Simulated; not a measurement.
An input:

Input:
```yaml
crystal:
  lattice:
    - [4.0282217564, 0.0, 0.0]
    - [-2.0141108782, 3.4885423731, 0.0]
    - [0.0, 0.0, 6.4561338393]
  atoms:
    - { symbol: Mg, position: [0.6666666667, 0.3333333333, 0.4971853431] }
    - { symbol: Mg, position: [0.3333333333, 0.6666666667, 0.9971853431] }
    - { symbol: S, position: [0.3333333333, 0.6666666667, 0.3778046569] }
    - { symbol: S, position: [0.6666666667, 0.3333333333, 0.8778046569] }
kpoints:
  mp_grid: { grid: [8, 8, 5] }
hamiltonian:
  xc: r2scan
  pseudopotentials: { kind: paw }
scf:
  occupations: { method: gaussian, width: 0.01 }
relax:
  f_tol: 0.01
  max_steps: 60
  cell: { stress_tol: 0.008 }
output: { eigenvalues: true }
```

Problem. How many symmetry operations and irreducible k-points will the run report?

Solution. 12 operations, 30 of 320 k-points.

Problem. With a cutoff of 500 eV, how many plane waves at Γ?

Solution. 2321.

It took about 23 core-seconds (a rough figure) on shared server cores.

Space group P6_3mc (wurtzite). The first step of the workflow began from a Materials Project structure, measured or hypothetical; the Crystallography Open Database copy checked does not list it. COD files the formula under space group No. 225, so this cell is another polymorph or a model. Whether it is the stable phase at ambient conditions was not checked. The cell was relaxed with r²SCAN under the symmetry of its start; its stability against distortions is not shown here.

Potentials: the later of the program's two PAW sets.

The program is a plane-wave DFT code.
